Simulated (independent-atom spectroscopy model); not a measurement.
## Electron backscattering and penetration of As₂S₃

Material: As₂S₃, density 3.105 g/cm³ (from a DFT-relaxed cell). Simulated by single-scattering Monte Carlo in a thick homogeneous target (6000 tracks per energy, so values carry statistical noise): Dirac partial-wave elastic cross sections of free atoms and continuous slowing down by the Joy-Luo formula, without straggling or secondary electrons. Tracks are followed down to 3 % of the beam energy or 100 eV, whichever is larger.

Input settings:

```yaml
task: "sem"
elements: ["As", "S"]
counts: [2, 3]
density: 3.105   # g/cm^3
beam_energy: [3, 5, 30]   # keV
tilt: 30   # deg
```

Beam tilt 30° from the normal.

```csv
beam (keV),backscatter coefficient,mean exit energy / beam energy,depth holding 99 % of tracks (nm),median deposition depth (nm),radius holding 90 % of exits (nm)
3,0.32,0.68,130,40,76
5,0.31,0.69,290,88,170
30,0.32,0.69,5700,1700,3500
```

Run: 0.87 s of CPU time on 1 thread of Intel(R) Xeon(R) Processor @ 2.60GHz (shared host), peak memory 0.87 GiB.
